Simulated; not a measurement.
A relaxation computed with an electronic-structure code, from input to last step.

```yaml
crystal:
  lattice:
    - [4.3702866874, 0.0, 0.0]
    - [-2.1851433437, 3.7847792931, 0.0]
    - [0.0, 0.0, 2.5808192042]
  atoms:
    - { symbol: Nb, position: [0.0, 0.0, 0.0] }
    - { symbol: Au, position: [0.3333333333, 0.6666666667, 0.5] }
    - { symbol: Au, position: [0.6666666667, 0.3333333333, 0.5] }
basis:
  ecutwfc: 420
kpoints:
  mp_grid: { grid: [12, 12, 16] }
hamiltonian:
  xc: pbesol
scf:
  occupations: { method: gaussian, width: 0.1 }
output:
  forces: true
  stress: true
  eigenvalues: true
relax:
  adjacent_minimum: "off"
  f_tol: 0.008
  max_steps: 50
  cell: { stress_tol: 0.08, p_target: 50.0 }
```

```bash
dft run input.yaml --threads 1 --pin off --max-ram 2560MiB --backend cpu --events-out ev --progress --plain --runs-dir out
```

Theory: DFT PBEsol, scalar-relativistic, plane waves, PAW.

Of 5 frames 4 are shown, positions in Å and forces in eV/Å; the SCF threshold varies from step to step. Steps run on the plane waves of an earlier cell, with a Pulay correction in the pressure. The basis is chosen afresh for the last frame, the zero of the energies, and at times for earlier ones too; energy and pressure can step there, also at an unchanged geometry. Where two frames share a geometry here, they differ by under 2 meV/atom and 0.3 GPa. The relaxation lowers the enthalpy F + PV at the target pressure, so the free energy itself can rise. The mark taken_back stands on steps that the optimiser undid.

```xyz
3
Lattice="4.3703 0.0000 0.0000 -2.1851 3.7848 0.0000 0.0000 0.0000 2.5808" Properties=species:S:1:pos:R:3:forces:R:3 pbc="T T T" step=1 free_energy_over_end_meV_per_atom=29.50 pressure_GPa=52.84
Nb    0.0000    0.0000    0.0000    0.0000    0.0000    0.0000
Au    0.0000    2.5232    1.2904    0.0000    0.0000    0.0000
Au    2.1851    1.2616    1.2904    0.0000    0.0000    0.0000
3
Lattice="4.4026 0.0000 0.0000 -2.2013 3.8128 0.0000 0.0000 0.0000 2.5980" Properties=species:S:1:pos:R:3:forces:R:3 pbc="T T T" step=2 free_energy_over_end_meV_per_atom=-62.74 pressure_GPa=43.70 taken_back
Nb    0.0000    0.0000    0.0000    0.0000    0.0000    0.0000
Au    0.0000    2.5418    1.2990    0.0000    0.0000    0.0000
Au    2.2013    1.2709    1.2990    0.0000    0.0000    0.0000
3
Lattice="4.3800 0.0000 0.0000 -2.1900 3.7932 0.0000 0.0000 0.0000 2.5864" Properties=species:S:1:pos:R:3:forces:R:3 pbc="T T T" step=3 free_energy_over_end_meV_per_atom=-0.64 pressure_GPa=49.93
Nb    0.0000    0.0000    0.0000    0.0000    0.0000    0.0000
Au    0.0000    2.5288    1.2932    0.0000    0.0000    0.0000
Au    2.1900    1.2644    1.2932    0.0000    0.0000    0.0000
3
Lattice="4.3797 0.0000 0.0000 -2.1898 3.7929 0.0000 0.0000 0.0000 2.5864" Properties=species:S:1:pos:R:3:forces:R:3 pbc="T T T" step=5 free_energy_over_end_meV_per_atom=0.00 pressure_GPa=50.00
Nb    0.0000    0.0000    0.0000    0.0000    0.0000    0.0000
Au    0.0000    2.5286    1.2932    0.0000    0.0000    0.0000
Au    2.1898    1.2643    1.2932    0.0000    0.0000    0.0000
```

The run took 58 s on 1 thread of Intel(R) Xeon(R) Platinum 8259CL CPU @ 2.50GHz (Skylake/Cascade Lake), on a shared host, peak memory 0.53 GiB.

Spin–orbit coupling is left out, which can shift energies with elements as heavy as these.